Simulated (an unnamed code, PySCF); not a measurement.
A molecule has these computed properties:

```
Property                                                                                                                                                                                                                Result
--------------------------------------------------------------------------------------------------------------------------------------------------------------------------------------------------------------  --------------
atomisation energy De (CCSD(T)/CBS(def2-TZVPPD,def2-QZVPPD), the unnamed code; geometry B3LYP-D3(BJ)/def2-TZVP (unnamed code). Frozen core, no spin-orbit coupling)                                                             340.6 kcal/mol
orbital gap (PBE/def2-TZVPD, PySCF; gas phase, geometry B3LYP-D3(BJ)/def2-TZVP)                                                                                                                                        6.49 eV
orbital gap (PBE0/def2-TZVPD, PySCF; gas phase, geometry B3LYP-D3(BJ)/def2-TZVP)                                                                                                                                       8.69 eV
highest occupied level (PBE/def2-TZVPD, PySCF; gas phase, geometry B3LYP-D3(BJ)/def2-TZVP)                                                                                                                            -7.70 eV
vertical ionisation energy (to the doublet) (RI-MP2/CBS(aug-cc-pV(T+d)Z,aug-cc-pV(Q+d)Z)+[CCSD(T)-MP2]/aug-cc-pV(T+d)Z, the unnamed code; geometry B3LYP-D3(BJ)/def2-TZVP (unnamed code). Frozen core, no spin-orbit coupling)        11.89 eV
mean static polarisability (ωB97X/def2-TZVPD, PySCF; gas phase, geometry B3LYP-D3(BJ)/def2-TZVP)                                                                                                                    42.2 bohr³
mean static polarisability (PBE/def2-TZVPD, PySCF; gas phase, geometry B3LYP-D3(BJ)/def2-TZVP)                                                                                                                      44.2 bohr³
dipole moment (ωB97X/def2-TZVPD, PySCF; gas phase, geometry B3LYP-D3(BJ)/def2-TZVP)                                                                                                                                     1.40 D
dipole moment (PBE0/def2-TZVPD, PySCF; gas phase, geometry B3LYP-D3(BJ)/def2-TZVP)                                                                                                                                      1.35 D
```

Identify it.
(A) Cl2Ge cation (SMILES of the neutral molecule [Cl][Ge][Cl], charge +1, multiplicity 2)
(B) CH3ClGa (SMILES [CH3][Ga][Cl], multiplicity 2)
(C) H3ClSi (SMILES [SiH3]Cl)
(D) H3ISi (SMILES [SiH3]I)

C, H3ClSi (SMILES [SiH3]Cl). The others differ: H3ISi (SMILES [SiH3]I) has mean static polarisability 66.9 bohr³ (PBE/def2-TZVPD, PySCF) and orbital gap 4.81 eV (PBE/def2-TZVPD, PySCF); CH3ClGa (SMILES [CH3][Ga][Cl], multiplicity 2) has dipole moment 2.82 D (PBE0/def2-TZVPD, PySCF) and mean static polarisability 67.7 bohr³ (PBE/def2-TZVPD, PySCF); the Cl2Ge cation (charge +1, multiplicity 2) has mean static polarisability 50.7 bohr³ (ωB97X/def2-TZVPD, PySCF; gas phase, geometry PBE0-D3(BJ)/def2-TZVP) and mean static polarisability 52.5 bohr³ (PBE/def2-TZVPD, PySCF; gas phase, geometry PBE0-D3(BJ)/def2-TZVP).

The unnamed code is an electronic-structure program.
